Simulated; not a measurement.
An unnamed-code run. Input:

Unnamed-code input:
```yaml
crystal:
  lattice:
    - [1.9970331718, -4.9465208044, 0.0]
    - [1.9970331718, 4.9465208044, 0.0]
    - [0.0, 0.0, 3.6607371709]
  atoms:
    - { symbol: Sc, position: [0.139108193, 0.860891807, 0.75] }
    - { symbol: Sc, position: [0.860891807, 0.139108193, 0.25] }
    - { symbol: Si, position: [0.4191890491, 0.5808109509, 0.75] }
    - { symbol: Si, position: [0.5808109509, 0.4191890491, 0.25] }
kpoints:
  mp_grid: { grid: [11, 11, 11] }
  band_path:
    path:
      - [[0.0, 0.0, 0.0], [-0.5, 0.5, 0.0], [-0.2907484305, 0.7092515695, 0.0]]  # Γ-Y-C_0
      - [[0.2907484305, 0.2907484305, 0.0], [0.0, 0.0, 0.0], [0.0, 0.0, 0.5], [0.2907484305, 0.2907484305, 0.5]]  # Σ_0-Γ-Z-A_0
      - [[-0.2907484305, 0.7092515695, 0.5], [-0.5, 0.5, 0.5], [-0.5, 0.5, 0.0]]  # E_0-T-Y
      - [[0.0, 0.0, 0.0], [0.0, 0.5, 0.0], [0.0, 0.5, 0.5], [0.0, 0.0, 0.5], [-0.5, 0.5, 0.5]]  # Γ-S-R-Z-T
    npoints: 10
hamiltonian:
  xc: r2scan
  pseudopotentials: { kind: paw }
scf:
  n_extra_bands: 8
  convergence: { dr2_threshold: 0.0000000001 }
  occupations: { method: gaussian, width: 0.05 }
checkpoint: { write: metal.run }
output:
  forces: true
  stress: true
  eigenvalues: true
  cutoff_correction: 700 eV
  dos:
    e_range: [-15.0, 12.0]
    de: 0.05
    nscf_kmesh: { grid: [17, 17, 17] }
    projected: { site_lists: { cell: [Sc, Si] } }
```

Output (shortened):

```
Pseudopotentials: kind: paw
Pseudopotential: Sc, paw, valence charge 11
Pseudopotential: Si, paw, valence charge 4
Functional definition: r2SCAN
Crystal: 4 atoms, lattice volume = 72.324 Å³
Basis set: ecut = 500 eV, 1849 PW (Γ), exchange–correlation on 160×160×108 points (64 copies of the dense FFT grid, shifted against one another)
Bands: 23, of which v1, the nominal top of the filled ones, is band 15 counted from 1 (14 counted from 0)
Symmetry: 8 space group operations
Space group: Cmcm (ITA 63), of the structure as read, at distance tolerance 4.2e-5 Å
k-points: 216 of 1331
PAW frozen core: Sc, regenerated for the run's functional
PAW frozen core: Si, regenerated for the run's functional
Initial wavefunctions: pseudopotential atomic-orbital guess
Eigensolver: davidson
Functional: x = r2scan, c = r2scan; τ floored in thin density (d = 2e-4 eV/Å³)
SCF iter   1: F=—  HF=-5562.768106 eV  |F-HF|=—  |Δ(HF+E_count)|=         —  Δρ=9.55e-3  dr2=6.92e-2  dr2_τ=2.26e-2  ethr=1.77e-3  ⟨swp⟩=5.3  Hψ=24825  notcnv=0  defer=24
all-band conjugate gradients solve this SCF's bands
preconditioner: auto → Kerker (q_TF=auto, 2.356 Å⁻¹)
SCF iter   2: F=—  HF=-5562.838813 eV  |F-HF|=—  |Δ(HF+E_count)|=   7.07e-2  Δρ=4.21e-3  dr2=1.38e-2  dr2_τ=4.58e-4  ethr=2.31e-4  ⟨swp⟩=2.7  Hψ=10655  notcnv=0  defer=530
SCF iter   3: F=—  HF=-5562.837827 eV  |F-HF|=—  |Δ(HF+E_count)|=   9.86e-4  Δρ=1.19e-3  dr2=7.01e-4  dr2_τ=8.06e-5  ethr=4.61e-5  ⟨swp⟩=3.0  Hψ=8612  notcnv=0  defer=530
SCF iter   4: F=—  HF=-5562.838314 eV  |F-HF|=—  |Δ(HF+E_count)|=   4.88e-4  Δρ=3.22e-4  dr2=7.39e-5  dr2_τ=1.31e-6  ethr=2.34e-6  ⟨swp⟩=2.9  Hψ=7186  notcnv=0  defer=530
SCF iter   5: F=—  HF=-5562.838368 eV  |F-HF|=—  |Δ(HF+E_count)|=   5.32e-5  Δρ=5.13e-5  dr2=2.26e-6  dr2_τ=5.63e-8  ethr=2.46e-7  ⟨swp⟩=2.0  Hψ=5942  notcnv=0  defer=530
SCF iter   6: F=—  HF=-5562.838370 eV  |F-HF|=—  |Δ(HF+E_count)|=   2.40e-6  Δρ=1.33e-5  dr2=1.37e-7  dr2_τ=2.00e-9  ethr=7.53e-9  ⟨swp⟩=2.0  Hψ=6130  notcnv=0  defer=530
SCF iter   7: F=—  HF=-5562.838370 eV  |F-HF|=—  |Δ(HF+E_count)|=   1.84e-7  Δρ=2.70e-6  dr2=5.10e-9  dr2_τ=8.58e-11  ethr=4.57e-10  ⟨swp⟩=3.0  Hψ=7754  notcnv=0  defer=530
SCF iter   8: F=—  HF=-5562.838370 eV  |F-HF|=—  |Δ(HF+E_count)|=   5.01e-9  Δρ=6.72e-7  dr2=4.19e-10  dr2_τ=4.32e-12  ethr=1.70e-11  ⟨swp⟩=2.0  Hψ=5942  notcnv=0  defer=530
SCF iter   9: F=-5562.838370 eV  HF=-5562.838370 eV  |F-HF|=5.46e-12  |Δ(HF+E_count)|=  3.47e-10  Δρ=1.30e-7  dr2=1.53e-11  dr2_τ=3.15e-13  ethr=1.00e-12  ⟨swp⟩=9.0  Hψ=20123  notcnv=0
SCF 1 converged in 9 iterations: F = -5562.838370 eV  dr2 = 1.53e-11
NSCF: frozen V_eff on 114 k-points
NSCF: frozen V_eff on 729 k-points
SCF converged after 9 iterations
Free energy (F): -5562.838370 eV
Harris-Foulkes:  -5562.838370 eV  (|F-HF|=5.46e-12)
Internal energy: -5562.836962 eV  (E = F + TS)
E sigma→0 (E₀):  -5562.837666 eV
Entropy (-TS):   -0.001408 eV (-0.352 meV/atom)
Estimated correction to a cutoff of 700 eV: -0.007110 eV
Fermi energy:    10.543592 eV
--- Per-component energies (eV) ---
  E_band       = -296.940929
  E_kinetic    = 608.226084
  E_local      = -1715.539264  (includes V_loc(G=0)·N_el)
  E_nonlocal   = 212.268326
  E_hartree    = 605.828396
  E_xc         = -307.305973
  E_vxc        = -388.224672  (∫ρ·V_xc dr)
  E_paw        = -2967.018964  (= ΣΔE_a)
  E_vpaw       = -247.992991  (= ΣTr[D̂ρ^β])
  E_aug_tail   = 0.000019  (compensation charges beyond the density's cutoff)
  E_vtau       = 22.664780  (kinetic-family band-sum trace: ∫τ·v_τ [+ j·A + Jᵃ·Aᵃ] dr)
  E_ewald      = -1998.665737
  E_core_change = -0.629850  (= ΣΔE_core)
  E_smearing   = -0.001408  (= −TS)
  E_closure    = 0.000000  (closes the sum)
  Σ components = -5562.838370   (vs F -5562.838370, Δ=0.00e0)
  [band-id]    e_kinetic+e_local+e_nonlocal+2·e_hartree+e_vxc+e_vpaw+e_augmentation_tail+e_vtau = -296.940925   (vs E_band -296.940929, Δ=3.67e-6)
--- Forces (eV/Å), atoms counted from 1 ---
  atom   1  Sc     0.00000000    -0.00108021     0.00000000
  atom   2  Sc     0.00000000     0.00108021     0.00000000
  atom   3  Si     0.00000000     0.00083730     0.00000000
  atom   4  Si     0.00000000    -0.00083730     0.00000000
  max |Σ_I F_I| component: 0.00e0 eV/Å
--- Stress (GPa, compression-positive) ---
       -0.000697       0.000000       0.000000
        0.000000       0.009065       0.000000
        0.000000       0.000000      -0.002989
  P = ⅓ Tr σ = 0.0018 GPa (0.018 kbar)
  The stress holds the Pulay correction. Without it, at fixed plane waves, as pw.x and ABINIT print it: P = -0.0587 GPa
  The stress includes an estimate of the error left by incomplete SCF convergence (largest component 0.0000 GPa).
--- Band table (eV; the first three rows and the last of 216) ---
  k-point 0: bands = ["-40.8726", "-40.8353", "-18.6404", "-18.5577", "-18.5234", "-18.5195", "-18.4260", "-18.4235", "-1.1046", "4.2488", "7.0158", "8.0546", "8.7952", "9.3428", "10.6149", "11.2367", "12.0910", "12.5747", "12.5907", "13.1622", "13.6118", "14.0934", "14.8932"]
  k-point 1: bands = ["-40.8714", "-40.8357", "-18.6355", "-18.5562", "-18.5241", "-18.5233", "-18.4322", "-18.4297", "-1.0077", "4.2827", "7.0848", "7.8618", "8.0641", "10.0989", "10.5605", "10.8601", "11.9910", "12.6044", "12.8757", "13.1029", "13.6430", "14.2972", "15.1535"]
  k-point 2: bands = ["-40.8681", "-40.8368", "-18.6214", "-18.5521", "-18.5362", "-18.5233", "-18.4557", "-18.4406", "-0.7197", "4.2986", "6.7901", "7.2812", "8.0953", "10.2189", "10.3207", "10.6821", "11.8851", "12.6645", "13.0220", "13.2421", "13.7322", "14.8813", "14.9391"]
  k-point 215: bands = ["-40.8492", "-40.8484", "-18.6434", "-18.6377", "-18.5377", "-18.5250", "-18.4420", "-18.4367", "1.5470", "2.4359", "5.5441", "6.3600", "8.8044", "9.1006", "10.2809", "10.6577", "11.9026", "12.3189", "12.7715", "13.0849", "14.0034", "14.1682", "16.1648"]
  band table: 23 of 23 bands, residual norms ≤ 1.0e-3 eV
```

Cost: about 80 core-seconds (a rough figure) on shared cores.

The workflow started from a Materials Project entry (that database holds measured and hypothetical structures alike); the Crystallography Open Database copy checked does not list it. Its standing as an ambient phase is unchecked. The cell was relaxed with r²SCAN under the symmetry of its start; its stability against distortions is not shown here. No spin polarisation was allowed.

Potentials: the later of the program's two PAW sets.

The unnamed code is a plane-wave DFT program.
